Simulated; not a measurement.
BN (wurtzite, P6_3mc) at seven volumes, the unnamed program at the PBE level (PAW), shape and atoms relaxed at each. One row is withheld.

```tsv
V (Å³/atom)	P (GPa)	gap on the k-mesh (eV)
5.431	41.63	5.01
5.611	25.74	5.09
5.790	11.96	5.16
5.969	0.00	5.23
6.148	?	?
6.327	-19.41	5.34
6.506	-27.25	5.38
```

Question: Fit the shown pressures and predict the withheld one.

Answer: P = (3/2)B₀(x^(7/2) − x^(5/2))[1 + (3/4)(B′ − 4)(x − 1)] with x = (V₀/V)^(2/3). Least squares on the six rows gives V₀ = 5.969 Å³/atom, B₀ = 371 GPa, B′ = 3.66. At V = 6.148, x = 0.9805 and P = -10.38 GPa. The run itself gave -10.39 GPa.

Question: Do the same for the gap.

Answer: A parabola in y = ln(V/V₀) gives E_g = 5.23 + (2.0)y + (-3)y² eV; at y = 0.0295 that is 5.29 eV. The run gave 5.28 eV.

The PBE relaxation kept the symmetry of its start.

Potentials: the later of the program's two PAW sets.
